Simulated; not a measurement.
## Layers for a solidly mounted resonator

A short materials screen. An acoustic mirror alternates quarter-wave layers of high and low impedance; the larger the ratio, the fewer layers.

The reference row is bcc W. Each row is paired with the reference. Frequency 3.5 GHz, 3 pairs, polycrystalline averages.

Data:

Computed with a plane-wave PAW program. density: r²SCAN, relaxed cell; longitudinal speed: r²SCAN, elastic tensor, Hill average. The D4 dispersion term is added in values of the rows dhcp Rh.

Model: Z = ρ v_l; layer = v_l/4f; ratio = larger Z over smaller Z; isolation ≈ 20 × 3 × log₁₀(ratio), up to a constant set by the substrate.

| crystal | density (g/cm³) | v_l (km/s) | impedance (MRayl) | quarter wave (nm) | impedance ratio | isolation (dB) |
|---|---|---|---|---|---|---|
| KF (rock salt) | 2.57 | 4.82 | 12.39 | 344 | 8.182 | 55 |
| KMgF3 (cubic perovskite) | 3.17 | 6.80 | 21.56 | 486 | 4.702 | 40 |
| bcc W, reference | 19.20 | 5.28 | 101.38 | 377 | 1.000 | 0 |
| Mg2Si (Fm-3m) | 2.00 | 7.95 | 15.90 | 568 | 6.376 | 48 |
| dhcp Rh | 12.55 | 6.21 | 77.94 | 444 | 1.301 | 7 |
| 6H-AlN | 3.27 | 10.90 | 35.64 | 779 | 2.845 | 27 |
| KZnF3 (cubic perovskite) | 4.05 | 5.83 | 23.61 | 416 | 4.294 | 38 |

Started from generated or typed cells, with no claim that the phase is known: 6H-AlN. Runs started from generated or typed cells of the structure named: bcc W; Mg2Si. No claim is made that these are known or stable phases: dhcp Rh. Over 15 meV/atom above the lowest phase of their formula at hand: dhcp Rh (23 meV/atom, r²SCAN+D4), 6H-AlN (17 meV/atom, r²SCAN). Spin–orbit coupling is left out unless named.

Worked example:

The steps for KMgF3:

1. Z = 3.17 × 6.80 = 21.56 MRayl
2. quarter wave: 6.80 km/s/(4 × 3.5 GHz) = 486 nm
3. impedance ratio: larger of 21.56/101.38 and its inverse = 4.702
4. isolation: 20 × 3 × log₁₀(4.702) = 40 dB

Result:

In order of impedance ratio, highest first: KF (8.182 ± 0.26), Mg2Si (6.376 ± 0.20), KMgF3 (4.702 ± 0.15), KZnF3 (4.294 ± 0.14), 6H-AlN (2.845 ± 0.090), dhcp Rh (1.301 ± 0.041). The ± follows from allowances picked for this note (density 1 %, longitudinal speed 3 %), carried to first order and added in quadrature, each row's own inputs moving alone; ≈ joins neighbours closer than their two ± added in quadrature.

Caveats:

Sputtered films are textured or amorphous and softer than these crystals; shear waves need a mirror of their own. Where several phases of a formula are at hand, those over 0.1 eV/atom above the lowest were not drawn (by r²SCAN where it compared them, else by the largest value; a layered or molecular lowest phase counts only with a dispersion term); other phases could lie lower still. Rows are a sample by related chemistry or structure, familiar materials first, kept where one row at least reaches a ratio of 2.5. Limits of the draw: impedance over 8 MRayl; for moduli and speeds, an anisotropy index under 2.5, no layered crystals; no unfamiliar magnets, and cubic perovskites only if shown or known to be stable. As a rule kept out of such tables: 4f compounds, open-shell compounds run without a Hubbard term, cells found unstable in the tests at hand, cells close to a higher symmetry, and runs set to a pressure or over 12 % in volume from the crystal's fullest run.
